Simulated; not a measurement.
A run. Input:

Input:
```yaml
crystal:
  lattice:
    - [2.8259479674, 1.6315618197, 10.3733823647]
    - [-2.8259479674, 1.6315618197, 10.3733823647]
    - [0.0, -3.2631236394, 10.3733823647]
  atoms:
    - { symbol: Zr, position: [0.7087975904, 0.0367168715, 0.3774154143] }
    - { symbol: Zr, position: [0.2912024096, 0.9632831285, 0.6225845857] }
    - { symbol: Zr, position: [0.0367168715, 0.3774154143, 0.7087975904] }
    - { symbol: Zr, position: [0.9632831285, 0.6225845857, 0.2912024096] }
    - { symbol: Zr, position: [0.3774154143, 0.7087975904, 0.0367168715] }
    - { symbol: Zr, position: [0.6225845857, 0.2912024096, 0.9632831285] }
    - { symbol: Zr, position: [0.2157827005, 0.5318838775, 0.876259769] }
    - { symbol: Zr, position: [0.7842172995, 0.4681161225, 0.123740231] }
    - { symbol: Zr, position: [0.5318838775, 0.876259769, 0.2157827005] }
    - { symbol: Zr, position: [0.4681161225, 0.123740231, 0.7842172995] }
    - { symbol: Zr, position: [0.876259769, 0.2157827005, 0.5318838775] }
    - { symbol: Zr, position: [0.123740231, 0.7842172995, 0.4681161225] }
    - { symbol: O, position: [0.5, 0.5, 0.5] }
    - { symbol: O, position: [0.7500016316, 0.7500016316, 0.7500016316] }
    - { symbol: O, position: [0.2499983684, 0.2499983684, 0.2499983684] }
kpoints:
  mp_grid: { grid: [9, 9, 9] }
hamiltonian:
  xc: r2scan
  pseudopotentials: { paw: { folder: ./paw }, kind: paw }
scf:
  occupations: { method: gaussian, width: 0.05 }
relax:
  f_tol: 0.01
  max_steps: 60
  cell: { stress_tol: 0.015 }
output: { eigenvalues: true }
```

Output (shortened):

```
basis.fft_grid_basis auto: the FFT boxes are laid along the combinations [[1, 0, -1], [0, 1, -1], [0, 0, 1]] of the cell's own vectors, 5.652, 5.652 and 10.875 …
Pseudopotential: Zr, paw, valence charge 12
Pseudopotential: O, paw, valence charge 6
Functional definition: r2SCAN
Crystal: 15 atoms, lattice volume = 286.972 Å³
Basis set: ecut = 500 eV, 7321 PW (Γ), FFT grids on a1−a3, a2−a3, a3, exchange–correlation on 180×180×320 points (64 copies of the dense FFT grid, shifted against one another)
Bands: 98, of which v1, the nominal top of the filled ones, is band 81 counted from 1 (80 counted from 0)
Symmetry: 6 space group operations
Space group: R-3 (ITA 148), of the structure as read, at distance tolerance 6.6e-5 Å
k-points: 125 of 729
SCF 1 converged in 11 iterations: F = -52057.004746 eV  dr2 = 1.59e-8
relax step   1: F+E_penalty+E_count = -52057.00474566 eV  Δ(F+E_penalty+E_count) = +0.000e0 eV  max|allowed force component| = 6.614e-3 eV/Å  Δτ_max = 0.0000 Å  P = +0.034 GPa  Ω = 286.972 Å³  (11 SCF iters, dr2 threshold 1.00e-7 eV, accepted)
Crystal: 15 atoms, lattice volume = 287.390 Å³
Basis set: ecut = 500 eV, 7327 PW (Γ), FFT grids on a1−a3, a2−a3, a3, exchange–correlation on 180×180×320 points (64 copies of the dense FFT grid, shifted against one another)
SCF 2 converged in 7 iterations: F = -52057.002837 eV  dr2 = 5.32e-9
relax step   2: F+E_penalty+E_count = -52057.00283685 eV  Δ(F+E_penalty+E_count) = +1.909e-3 eV  max|allowed force component| = 8.014e-2 eV/Å  Δτ_max = 0.0066 Å  P = -0.109 GPa  Ω = 287.390 Å³  energy of the carried Pulay correction = -2.852e-4 eV  (7 SCF …
Crystal: 15 atoms, lattice volume = 287.022 Å³
SCF 3 converged in 10 iterations: F = -52057.004738 eV  dr2 = 4.12e-12
relax step   3: F+E_penalty+E_count = -52057.00473815 eV  Δ(F+E_penalty+E_count) = +7.503e-6 eV  max|allowed force component| = 1.777e-3 eV/Å  Δτ_max = 0.0007 Å  P = +0.013 GPa  Ω = 287.022 Å³  energy of the carried Pulay correction = -3.473e-5 eV  (10 SCF iters, accepted)
Crystal: 15 atoms, lattice volume = 287.048 Å³
SCF 4 converged in 5 iterations: F = -52057.004723 eV  dr2 = 6.38e-10
relax step   4: F+E_penalty+E_count = -52057.00472274 eV  Δ(F+E_penalty+E_count) = +1.541e-5 eV  max|allowed force component| = 3.721e-4 eV/Å  Δτ_max = 0.0001 Å  P = -0.002 GPa  Ω = 287.048 Å³  energy of the carried Pulay correction = -5.255e-5 eV  (5 SCF …
Crystal: 15 atoms, lattice volume = 287.048 Å³
SCF 5 converged in 5 iterations: F = -52057.004766 eV  dr2 = 9.25e-12
relax step   5: F+E_penalty+E_count = -52057.00476618 eV  Δ(F+E_penalty+E_count) = -4.344e-5 eV  max|allowed force component| = 3.748e-4 eV/Å  Δτ_max = 0.0000 Å  P = -0.002 GPa  Ω = 287.048 Å³  stress off target by 2.85e-3 GPa  SCF on the basis re-selected at …
SCF converged after 5 iterations
Stability not checked: this state was not tested for a lower state beside it, because too few of the mixer's solves of this state at the end of the SCF gave a …
Free energy (F): -52057.004766 eV
Harris-Foulkes:  -52057.004766 eV  (|F-HF|=0.00e0)
Internal energy: -52056.999395 eV  (E = F + TS)
E sigma→0 (E₀):  -52057.002081 eV
Entropy (-TS):   -0.005371 eV (-0.358 meV/atom)
Fermi energy:    14.506907 eV
--- Per-component energies (eV) ---
  E_band       = -1203.736710
  E_kinetic    = 4299.039683
  E_local      = -8317.563584  (includes V_loc(G=0)·N_el)
  E_nonlocal   = 1049.568532
  E_hartree    = 2808.714004
  E_xc         = -1997.535372
  E_vxc        = -2728.361526  (∫ρ·V_xc dr)
  E_paw        = -36269.695061  (= ΣΔE_a)
  E_vpaw       = -1285.645336  (= ΣTr[D̂ρ^β])
  E_aug_tail   = 0.000667  (compensation charges beyond the density's cutoff)
  E_vtau       = 161.796836  (kinetic-family band-sum trace: ∫τ·v_τ [+ j·A + Jᵃ·Aᵃ] dr)
  E_ewald      = -13627.455539
  E_core_change = -2.072725  (= ΣΔE_core)
  E_smearing   = -0.005371  (= −TS)
  E_closure    = 0.000000  (closes the sum)
  Σ components = -52057.004766   (vs F -52057.004766, Δ=0.00e0)
--- Forces (eV/Å), atoms counted from 1 ---
  atom   1  Zr     0.00018420    -0.00002664    -0.00012729
  atom   2  Zr    -0.00018420     0.00002664     0.00012729
  atom   3  Zr    -0.00011517    -0.00014620    -0.00012729
  atom   4  Zr     0.00011517     0.00014620     0.00012729
  atom   5  Zr    -0.00006903     0.00017284    -0.00012729
  atom   6  Zr     0.00006903    -0.00017284     0.00012729
  atom   7  Zr     0.00014522    -0.00009543    -0.00037482
  atom   8  Zr    -0.00014522     0.00009543     0.00037482
  atom   9  Zr    -0.00015525    -0.00007804    -0.00037482
  atom  10  Zr     0.00015525     0.00007804     0.00037482
  atom  11  Zr     0.00001004     0.00017348    -0.00037482
  atom  12  Zr    -0.00001004    -0.00017348     0.00037482
  atom  13  O      0.00000000     0.00000000     0.00000000
  atom  14  O      0.00000000     0.00000000     0.00005616
  atom  15  O      0.00000000     0.00000000    -0.00005616
  max |Σ_I F_I| component: 2.33e-18 eV/Å
--- Stress (GPa, compression-positive) ---
       -0.001028       0.000000       0.000000
        0.000000      -0.001028       0.000000
        0.000000       0.000000      -0.002853
  P = ⅓ Tr σ = -0.0016 GPa (-0.016 kbar)
--- Band table (eV; the first three rows and the last of 125) ---
  k-point 0: bands = ["-36.2463", "-36.1629", "-36.1065", "-36.0993", "-36.0993", "-36.0949", "-36.0949", "-36.0219", "-35.9813", "-35.9813", "-35.9800", "-35.9800", "-14.4915", "-14.1088", "-13.8911", "-13.8911", "-13.8888", "-13.7317", "-13.7317", …
  k-point 1: bands = ["-36.2419", "-36.1602", "-36.1056", "-36.1041", "-36.1025", "-36.0935", "-36.0928", "-36.0198", "-35.9883", "-35.9871", "-35.9767", "-35.9763", "-14.4828", "-14.1194", "-13.9638", "-13.9094", "-13.8232", "-13.7589", "-13.7447", …
  k-point 2: bands = ["-36.2290", "-36.1527", "-36.1186", "-36.1114", "-36.0950", "-36.0924", "-36.0915", "-36.0141", "-35.9998", "-35.9939", "-35.9760", "-35.9750", "-14.4565", "-14.1435", "-14.0337", "-13.9221", "-13.7987", "-13.7882", "-13.7764", …
  k-point 124: bands = ["-36.2384", "-36.1714", "-36.1056", "-36.1041", "-36.0935", "-36.0930", "-36.0909", "-36.0235", "-35.9883", "-35.9871", "-35.9767", "-35.9763", "-14.4561", "-14.1767", "-13.9536", "-13.8972", "-13.8120", "-13.7978", "-13.7549", …
--- Relaxed structure (4 steps of the walk, 3 accepted, 1 SCFs on fresh bases) ---
  F+E_penalty+E_count = -52057.00476618 eV   max|allowed force component| = 3.748e-4 eV/Å   (the final SCF, on the basis selected at the relaxed cell)
  cell:  # Å, volume = 287.0484 Å³
    - [2.826027110294457, 1.631607512865685, 10.375568102761113]
    - [-2.826027110294457, 1.631607512865685, 10.375568102761113]
    - [0.0, -3.26321502573137, 10.375568102761113]
  atoms:
    - { symbol: Zr, position: [0.7087242132026004, 0.03665891401019855, 0.37750035591276393] }
    - { symbol: Zr, position: [0.2912757867973994, 0.9633410859898013, 0.6224996440872359] }
    - { symbol: Zr, position: [0.03665891401019855, 0.3775003559127639, 0.7087242132026004] }
    - { symbol: Zr, position: [0.9633410859898013, 0.6224996440872359, 0.29127578679739946] }
    - { symbol: Zr, position: [0.3775003559127639, 0.7087242132026004, 0.03665891401019855] }
    - { symbol: Zr, position: [0.6224996440872359, 0.2912757867973994, 0.9633410859898013] }
    - { symbol: Zr, position: [0.21573204855042383, 0.5319148976560555, 0.876274223382309] }
    - { symbol: Zr, position: [0.7842679514495761, 0.4680851023439445, 0.12372577661769096] }
    - { symbol: Zr, position: [0.5319148976560555, 0.876274223382309, 0.21573204855042383] }
    - { symbol: Zr, position: [0.46808510234394446, 0.12372577661769096, 0.7842679514495761] }
    - { symbol: Zr, position: [0.8762742233823089, 0.21573204855042388, 0.5319148976560555] }
    - { symbol: Zr, position: [0.12372577661769102, 0.7842679514495761, 0.46808510234394446] }
    - { symbol: O, position: [0.49999999999999994, 0.49999999999999994, 0.49999999999999994] }
    - { symbol: O, position: [0.750004790509296, 0.750004790509296, 0.750004790509296] }
    - { symbol: O, position: [0.24999520949070386, 0.24999520949070386, 0.24999520949070386] }
```

Cost: roughly 40 core-minutes on shared cores.

The workflow started from a Materials Project entry (that database holds measured and hypothetical structures alike); the Crystallography Open Database copy checked does not list it. Its standing as an ambient phase is unchecked. The cell was relaxed with r²SCAN under the symmetry of its start; whether a distortion lowers the energy is not shown. No spin polarisation was allowed. Spin–orbit coupling is left out wherever it is not named.

Potentials: the earlier of the program's two PAW sets. The files were generated under PBE; for other functionals the program regenerates the frozen cores, and for LDA and PBEsol the local potential too.

The program is a plane-wave DFT code.
